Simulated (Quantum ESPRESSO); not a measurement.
Kohn-Sham bands of Li3P (P6₃/mmc)

```yaml
crystal:
  lattice:
    - [4.21927, 0.00000, 0.00000]
    - [-2.10963, 3.65400, 0.00000]
    - [0.00000, 0.00000, 7.54706]
  atoms:
    - { symbol: Li, position: [0.00000, 0.00000, 0.25000] }
    - { symbol: Li, position: [0.00000, 0.00000, 0.75000] }
    - { symbol: Li, position: [0.33333, 0.66667, 0.58360] }
    - { symbol: Li, position: [0.66667, 0.33333, 0.41640] }
    - { symbol: Li, position: [0.66667, 0.33333, 0.08360] }
    - { symbol: Li, position: [0.33333, 0.66667, 0.91640] }
    - { symbol: P, position: [0.33333, 0.66667, 0.25000] }
    - { symbol: P, position: [0.66667, 0.33333, 0.75000] }
```

Cell from Materials Project (mp-736), symmetrised, no further relaxation. COD (Crystallography Open Database) has an entry of this formula and space group (matched by these alone). Level: PBEsol, no spin polarisation, no spin-orbit coupling; pw.x of Quantum ESPRESSO at 60 Ry with PseudoDojo potentials, 4×4×4 k-points, Wannier90. Density: 12×12×4 mesh, Gaussian smearing 0.01 Ry.

Question: List the Kohn-Sham levels between −8 and 3.6 eV relative to the valence-band maximum at the high-symmetry points, as a band run of pw.x on that density gives them (levels within 2 meV counted together).

Answer: 
```
point  k (reciprocal lattice)                                           levels (eV)
-----  ----------------------  ----------------------------------------------------
Γ           0.000 0.000 0.000             -3.36, -0.59, -0.41 (×2), 0.00 (×2), 2.31
M           0.500 0.000 0.000  -3.17, -2.49, -1.88, -1.73, -1.52, -0.84, 1.97, 2.76
K           0.333 0.333 0.000            -2.82, -2.62 (×2), -1.48 (×2), -1.44, 0.62
A           0.000 0.000 0.500                                -2.31 (×2), -0.21 (×4)
L           0.500 0.000 0.500         -3.02 (×2), -1.35 (×2), -1.34 (×2), 1.88 (×2)
H           0.333 0.333 0.500         -2.75 (×2), -2.33 (×2), -1.24 (×2), 2.54 (×2)
```
